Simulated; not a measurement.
A run. Input:

Input:
```yaml
crystal:
  lattice:
    - [5.2016817931, 0.0, 0.0]
    - [-2.6008408966, 4.5047885752, 0.0]
    - [0.0, 0.0, 2.9083129489]
  atoms:
    - { symbol: Ta, position: [0.0, 0.0, 0.0] }
    - { symbol: Ta, position: [0.3333333333, 0.6666666667, 0.5] }
    - { symbol: Ta, position: [0.6666666667, 0.3333333333, 0.5] }
    - { symbol: N, position: [0.3923507163, 0.0, 0.0] }
    - { symbol: N, position: [0.6076492837, 0.6076492837, 0.0] }
    - { symbol: N, position: [0.0, 0.3923507163, 0.0] }
kpoints:
  mp_grid: { grid: [9, 9, 14] }
  band_path:
    path:
      - [[0.0, 0.0, 0.0], [0.5, 0.0, 0.0], [0.3333333333, 0.3333333333, 0.0], [0.0, 0.0, 0.0], [0.0, 0.0, 0.5], [0.5, 0.0, 0.5], [0.3333333333, 0.3333333333, 0.5], [0.0, 0.0, 0.5]]  # Γ-M-K-Γ-A-L-H-A
      - [[0.5, 0.0, 0.5], [0.5, 0.0, 0.0]]  # L-M
      - [[0.3333333333, 0.3333333333, 0.5], [0.3333333333, 0.3333333333, 0.0]]  # H-K
    npoints: 12
hamiltonian:
  xc: r2scan
  pseudopotentials: { paw: { folder: ./paw }, kind: paw }
scf:
  n_extra_bands: 12
  convergence: { dr2_threshold: 0.0000000001 }
  occupations: { method: gaussian, width: 0.05 }
checkpoint: { write: metal.run }
output:
  forces: true
  stress: true
  eigenvalues: true
  cutoff_correction: 700 eV
  dos:
    e_range: [-15.0, 12.0]
    de: 0.05
    nscf_kmesh: { grid: [14, 14, 21] }
    projected: { site_lists: { cell: [N, Ta] } }
```

Output (shortened):

```
Pseudopotential: Ta, paw, valence charge 13
Pseudopotential: N, paw, valence charge 5
Functional definition: r2SCAN
Crystal: 6 atoms, lattice volume = 68.149 Å³
Basis set: ecut = 500 eV, 1763 PW (Γ), exchange–correlation on 160×160×96 points (64 copies of the dense FFT grid, shifted against one another)
Bands: 39, of which v1, the nominal top of the filled ones, is band 27 counted from 1 (26 counted from 0)
Symmetry: 12 space group operations
Space group: P-62m (ITA 189), of the structure as read, at distance tolerance 4.1e-5 Å
k-points: 96 of 1134 (time reversal used)
SCF iter   1: F=—  HF=-30997.966466 eV  |F-HF|=—  |Δ(HF+E_count)|=         —  Δρ=7.06e-2  dr2=4.09e0  dr2_τ=8.41e-1  ethr=3.10e-3  ⟨swp⟩=6.0  Hψ=15212  notcnv=0  defer=71
preconditioner: auto → Kerker (q_TF=auto, 2.625 Å⁻¹)
SCF iter   2: F=—  HF=-30997.955221 eV  |F-HF|=—  |Δ(HF+E_count)|=   1.12e-2  Δρ=3.65e-2  dr2=6.67e-1  dr2_τ=1.18e-1  ethr=3.10e-3  ⟨swp⟩=2.0  Hψ=6608  notcnv=0  defer=476
SCF iter   3: F=—  HF=-30998.111025 eV  |F-HF|=—  |Δ(HF+E_count)|=   1.56e-1  Δρ=1.38e-2  dr2=8.37e-2  dr2_τ=6.60e-3  ethr=1.24e-3  ⟨swp⟩=2.4  Hψ=4968  notcnv=0  defer=476
SCF iter   4: F=—  HF=-30998.139088 eV  |F-HF|=—  |Δ(HF+E_count)|=   2.81e-2  Δρ=1.86e-3  dr2=2.57e-3  dr2_τ=1.98e-4  ethr=1.55e-4  ⟨swp⟩=2.8  Hψ=5992  notcnv=0  defer=476
SCF iter   5: F=—  HF=-30998.139931 eV  |F-HF|=—  |Δ(HF+E_count)|=   8.43e-4  Δρ=4.91e-4  dr2=1.83e-4  dr2_τ=7.81e-6  ethr=4.76e-6  ⟨swp⟩=2.0  Hψ=4526  notcnv=0  defer=476
SCF iter   6: F=—  HF=-30998.139978 eV  |F-HF|=—  |Δ(HF+E_count)|=   4.67e-5  Δρ=1.07e-4  dr2=6.44e-6  dr2_τ=9.04e-7  ethr=3.38e-7  ⟨swp⟩=2.0  Hψ=4456  notcnv=0  defer=476
SCF iter   7: F=—  HF=-30998.139980 eV  |F-HF|=—  |Δ(HF+E_count)|=   2.76e-6  Δρ=2.74e-5  dr2=5.74e-7  dr2_τ=1.18e-7  ethr=1.19e-8  ⟨swp⟩=2.0  Hψ=4709  notcnv=0  defer=476
SCF iter   8: F=—  HF=-30998.139985 eV  |F-HF|=—  |Δ(HF+E_count)|=   4.11e-6  Δρ=9.16e-6  dr2=7.46e-8  dr2_τ=6.60e-9  ethr=1.06e-9  ⟨swp⟩=2.0  Hψ=4837  notcnv=0  defer=476
SCF iter  11: F=-30998.139985 eV  HF=-30998.139985 eV  |F-HF|=1.46e-11  |Δ(HF+E_count)|=  1.35e-10  Δρ=7.81e-8  dr2=4.08e-12  dr2_τ=2.30e-13  ethr=1.00e-12  ⟨swp⟩=10.2  Hψ=15750  notcnv=0
SCF 1 converged in 11 iterations: F = -30998.139985 eV  dr2 = 4.08e-12
NSCF: frozen V_eff on 111 k-points
NSCF: frozen V_eff on 264 k-points
SCF converged after 11 iterations
Free energy (F): -30998.139985 eV
Harris-Foulkes:  -30998.139985 eV  (|F-HF|=1.46e-11)
Internal energy: -30998.138896 eV  (E = F + TS)
E sigma→0 (E₀):  -30998.139440 eV
Entropy (-TS):   -0.001089 eV (-0.181 meV/atom)
Estimated correction to a cutoff of 700 eV: -0.012896 eV
Fermi energy:    19.628140 eV
--- Per-component energies (eV) ---
  E_band       = -273.110491
  E_kinetic    = 1574.260623
  E_local      = -1995.810143  (includes V_loc(G=0)·N_el)
  E_nonlocal   = 73.112554
  E_hartree    = 715.391756
  E_xc         = -1095.897199
  E_vxc        = -1031.734621  (∫ρ·V_xc dr)
  E_paw        = -25388.178894  (= ΣΔE_a)
  E_vpaw       = -376.234240  (= ΣTr[D̂ρ^β])
  E_aug_tail   = 0.000124  (compensation charges beyond the density's cutoff)
  E_vtau       = 52.511677  (kinetic-family band-sum trace: ∫τ·v_τ [+ j·A + Jᵃ·Aᵃ] dr)
  E_ewald      = -4878.659409
  E_core_change = -2.358308  (= ΣΔE_core)
  E_smearing   = -0.001089  (= −TS)
  E_closure    = 0.000000  (closes the sum)
  Σ components = -30998.139985   (vs F -30998.139985, Δ=0.00e0)
  [band-id]    e_kinetic+e_local+e_nonlocal+2·e_hartree+e_vxc+e_vpaw+e_augmentation_tail+e_vtau = -273.110514   (vs E_band -273.110491, Δ=-2.27e-5)
--- Forces (eV/Å), atoms counted from 1 ---
  atom   1  Ta     0.00000000     0.00000000     0.00000000
  atom   2  Ta     0.00000000     0.00000000     0.00000000
  atom   3  Ta     0.00000000     0.00000000     0.00000000
  atom   4  N     -0.00001483     0.00000000     0.00000000
  atom   5  N      0.00000741     0.00001284     0.00000000
  atom   6  N      0.00000741    -0.00001284     0.00000000
  max |Σ_I F_I| component: 1.41e-16 eV/Å
--- Stress (GPa, compression-positive) ---
       -0.002196       0.000000       0.000000
        0.000000      -0.002196       0.000000
        0.000000       0.000000       0.004079
  P = ⅓ Tr σ = -0.0001 GPa (-0.001 kbar)
--- Band table (eV; the first three rows and the last of 96) ---
  k-point 0: bands = ["-51.7583", "-51.7107", "-51.0664", "-17.9080", "-17.9080", "-17.5387", "-17.5387", "-17.3485", "-17.2365", "-17.0673", "-17.0673", "-16.4163", "0.1777", "2.8578", "2.8578", "9.8847", "12.6976", "12.6976", "12.8360", "13.5515", …
  k-point 1: bands = ["-51.7559", "-51.7084", "-51.0642", "-17.9003", "-17.9003", "-17.5309", "-17.5309", "-17.3953", "-17.2777", "-17.0664", "-17.0664", "-16.4538", "0.2763", "2.8304", "2.8304", "10.0586", "12.6163", "12.6163", "12.9266", "13.4875", …
  k-point 2: bands = ["-51.7492", "-51.7020", "-51.0581", "-17.8784", "-17.8784", "-17.5246", "-17.5087", "-17.5087", "-17.3919", "-17.0645", "-17.0645", "-16.5579", "0.5569", "2.7522", "2.7522", "10.5561", "12.3631", "12.3631", "13.0752", "13.4226", …
  k-point 95: bands = ["-51.6872", "-51.6872", "-51.0223", "-18.1444", "-18.1444", "-17.8156", "-17.5575", "-17.5575", "-17.3150", "-17.1116", "-17.0516", "-17.0516", "1.9300", "2.6177", "2.6177", "11.1229", "11.1229", "11.9721", "11.9721", "12.3131", …
```

Cost: about 2.8 core-minutes (a rough figure) on shared cores.

The first step of the workflow began from a Materials Project structure, measured or hypothetical; the Crystallography Open Database files this formula in space group No. 189, but the cells were not matched. The structure is of the hexagonal ε-TaN type; rock-salt TaN (space group No. 225) is a high-temperature phase. Symmetry was held in the r²SCAN relaxation; of distortions, only those at the zone centre were tested. The run is not spin-polarised. Spin–orbit coupling is left out wherever it is not named.

Potentials: the earlier of the program's two PAW sets. The files were generated under PBE; for other functionals the program regenerates the frozen cores, and for LDA and PBEsol the local potential too.

The program is a plane-wave DFT code.
